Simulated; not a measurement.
CaI₂:
```
CELL_PARAMETERS angstrom
      4.43298     0.00000     0.00000
     -2.21649     3.83907     0.00000
      0.00000     0.00000     6.92264
ATOMIC_POSITIONS crystal
  Ca 0.00000 0.00000 0.00000
  I  0.33333 0.66667 0.25745
  I  0.66667 0.33333 0.74255
```

Relaxed with PBE+D3(BJ). Special points in fractions of this cell's reciprocal vectors: Γ (0.000, 0.000, 0.000); M (0.500, 0.000, 0.000); K (0.333, 0.333, 0.000); A (0.000, 0.000, 0.500); L (0.500, 0.000, 0.500); H (0.333, 0.333, 0.500).

Question: List the band energies nearest the valence-band maximum at these points for plane-wave PAW PBE+D3(BJ).

Answer: In eV from the valence-band maximum; about four levels below and three above (degenerate sets whole), none deeper than 8.9 eV; points with the same levels are listed once.

| k | below | above |
|---|---|---|
| Γ | -1.00 -1.00 -0.22 -0.22 0.00 | 4.23 4.39 4.39 |
| M | -1.54 -1.12 -1.11 -0.87 | 3.42 5.27 5.40 |
| K | -1.87 -1.87 -1.29 -1.29 -1.22 | 4.52 4.89 4.89 |
| A | -0.88 -0.88 -0.38 -0.38 | 4.26 4.33 4.33 |
| L | -1.15 -1.03 -0.84 -0.72 | 3.56 5.26 5.36 |
| H | -1.99 -1.67 -0.78 -0.78 | 4.72 4.72 4.80 |

Space group P-3m1 (CdI2 type). The first step of the workflow began from a Materials Project structure, measured or hypothetical; the Crystallography Open Database files this formula in space group No. 164, but the cells were not matched. Its standing as an ambient phase is unchecked. The PBE+D3(BJ) relaxation kept the symmetry of its start; phonons on a q-mesh show no instability. Spin–orbit coupling is left out wherever it is not named.

Potentials: the later of the program's two PAW sets.
